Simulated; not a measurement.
A geometry of NiSb away from equilibrium: the start of the relaxation of a relaxed NiSb cell, doubled along one cell vector, shaken by Gaussian noise of σ = 0.08 Å a coordinate. These are PBE (plane waves to 420 eV, PAW, scalar-relativistic) values and carry that method's errors. Γ-centred k-mesh 7×4×8 on the run's cell (coarser than for final values), Fermi–Dirac smearing 0.05 eV.

```xyz
12
Lattice="5.4893 0.0000 0.0000 -5.4893 9.5078 0.0000 0.0000 0.0000 4.1624" Properties=species:S:1:pos:R:3 pbc="T T T"
Ni     2.8228    -0.0082    -0.0622
Ni    -0.0162     4.7475    -0.0503
Ni     1.3024     2.3649     0.0417
Ni    -1.5176     7.0029    -0.0023
Ni    -1.3707     2.2691     0.0228
Ni    -4.1897     7.1701     0.0195
Sb    -0.0187    -0.0300     0.0990
Sb    -2.7420     4.7519    -0.0596
Sb     0.0879     3.2494     2.0755
Sb    -2.7811     7.9153     2.0293
Sb     2.7510     1.6732     2.1300
Sb     0.0123     6.4480     2.0354
```

Which atoms carry the largest force, and which way does it point?

0.80 eV/Å, on Sb12 (atoms numbered as listed); on Sb12 its components are (-0.46, -0.52, 0.40).

What is the pressure?

+0.7 GPa, compression positive.

How much energy per atom can still be gained by relaxing?

0.02 eV/atom; the path ends in P-62m (No. 189) at a tolerance of 0.01 Å, P6/mmm (No. 191) at 0.1 Å.

No spin polarisation in the result. The relaxed primitive cell holds an odd number of electrons. A magnetic state may lie lower.

The end of the path is a generated cell of NiSb: the first start was made by placing the elements on the sites of a structure type, and the end was not matched to a known phase here, so it may be hypothetical.
